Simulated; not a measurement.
Input:

MgIn$_{2}$O$_{4}$:
```cif
data_In4Mg2O8
_chemical_formula_sum 'In4 Mg2 O8'
_space_group_name_H-M_alt 'P 1'
_space_group_IT_number 1
_cell_length_a 6.32921
_cell_length_b 6.32921
_cell_length_c 6.32921
_cell_angle_alpha 60.000
_cell_angle_beta 60.000
_cell_angle_gamma 60.000
loop_
_space_group_symop_operation_xyz
  'x, y, z'
loop_
_atom_site_label
_atom_site_type_symbol
_atom_site_fract_x
_atom_site_fract_y
_atom_site_fract_z
_atom_site_occupancy
In1 In 0.62500 0.62500 0.62500 1
In2 In 0.12500 0.62500 0.62500 1
In3 In 0.62500 0.12500 0.62500 1
In4 In 0.62500 0.62500 0.12500 1
Mg1 Mg 0.25000 0.25000 0.25000 1
Mg2 Mg 0.00000 0.00000 0.00000 1
O1 O 0.86892 0.86892 0.86892 1
O2 O 0.39324 0.86892 0.86892 1
O3 O 0.86892 0.39324 0.86892 1
O4 O 0.86892 0.86892 0.39324 1
O5 O 0.38108 0.38108 0.38108 1
O6 O 0.85676 0.38108 0.38108 1
O7 O 0.38108 0.85676 0.38108 1
O8 O 0.38108 0.38108 0.85676 1
```

This is the PBEsol-relaxed structure.

### Question
All from plane-wave PAW PBEsol, unless another level is named. Predict the bulk modulus (Birch–Murnaghan fit).

### Answer
141 GPa.

### Question
And the highest zone-centre frequency (without LO–TO term)?

### Answer
71.7 meV.

### Question
Next, the elastic constants (relaxed ions, GPa)?

### Answer
C11 = 200, C12 = 111, C44 = 72.2.

Space group Fd-3m (spinel). A made-up cell: these elements were put on the sites of a structure type; the Crystallography Open Database copy checked does not list it. Its standing as an ambient phase is unchecked. The PBEsol relaxation kept the symmetry of its start; its stability against distortions is not shown here.

Potentials: the earlier of the program's two PAW sets. The files were generated under PBE; for other functionals the program regenerates the frozen cores, and for LDA and PBEsol the local potential too.
